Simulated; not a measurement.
Question: Each is relaxed and computed with plane-wave PAW PBEsol. Which is the only metal?
A) BAs, P6_222 (B on 3d, As on 3c)
B) Sr2ZrTiO6, P4/mmm (Pearson symbol tP10)
C) AlBN2, chalcopyrite
D) ZrB2, MoSi2 or CaC2 type

Answer: D, ZrB2, MoSi2 or CaC2 type. ZrB2: metal; Sr2ZrTiO6: gap 1.84 eV (indirect); BAs: gap 0.31 eV (indirect); AlBN2: gap 2.69 eV (direct). Constructed cells (a structure type filled with these elements, in neither database checked): ZrB2, MoSi2 or CaC2 type. Typed or built starts, not in the databases checked: Sr2ZrTiO6, P4/mmm (Pearson symbol tP10); BAs, P6_222 (B on 3d, As on 3c); AlBN2, chalcopyrite. Not the usual ambient phase: ZrB2, MoSi2 or CaC2 type; BAs, P6_222 (B on 3d, As on 3c). Began spin-polarised and lost the moments: Sr2ZrTiO6, P4/mmm (Pearson symbol tP10). Unstable at this level: Sr2ZrTiO6, P4/mmm (Pearson symbol tP10). All cells were relaxed under the symmetry of their starts (and spin orders); stability against distortions was not tested throughout. Rows with no word on spin ran without spin polarisation. Spin–orbit coupling is left out wherever it is not named.

Potentials: the earlier of the program's two PAW sets. The files were generated under PBE; for other functionals the program regenerates the frozen cores, and for LDA and PBEsol the local potential too.
